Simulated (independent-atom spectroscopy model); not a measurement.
# X-ray reflectivity of La₂O₃ / Al₂O₃

Calculated: specular X-ray reflectivity by Parratt recursion with Névot-Croce roughness and Henke factors; no beam divergence or background; θ is the grazing angle of incidence, not 2θ. Photon energy 8047.8 eV; layers from the top.

| layer | density (g/cm³) | thickness (nm) | roughness of its top (nm) |
| --- | --- | --- | --- |
| La₂O₃ | 6.47 | 2.19 | 0.11 |
| Al₂O₃ | 3.95 | substrate | 0.32 |

(θ (°), log₁₀ R): (0.100, -0.03), (0.150, -0.05), (0.200, -0.07), (0.250, -0.10), (0.300, -0.60), (0.350, -1.13), (0.400, -1.43), (0.450, -1.65), (0.500, -1.83), (0.550, -1.97), (0.600, -2.10), (0.650, -2.21), (0.700, -2.32), (0.750, -2.42), (0.800, -2.51), (0.850, -2.60), (0.900, -2.68), (0.950, -2.77), (1.000, -2.85), (1.050, -2.93), (1.100, -3.01), (1.150, -3.10), (1.200, -3.18), (1.250, -3.26), (1.300, -3.34), (1.350, -3.43), (1.400, -3.51), (1.450, -3.60), (1.500, -3.68), (1.550, -3.77), (1.600, -3.86), (1.650, -3.94), (1.700, -4.03), (1.750, -4.12), (1.800, -4.20), (1.850, -4.28), (1.900, -4.36), (1.950, -4.43), (2.000, -4.50), (2.050, -4.55)

The reflectivity stays below one half from 0.3° on. Away from its ends the grid shows no minima deeper than 0.02 in log₁₀ R, and log₁₀ R is -4.6 at 2.05°.
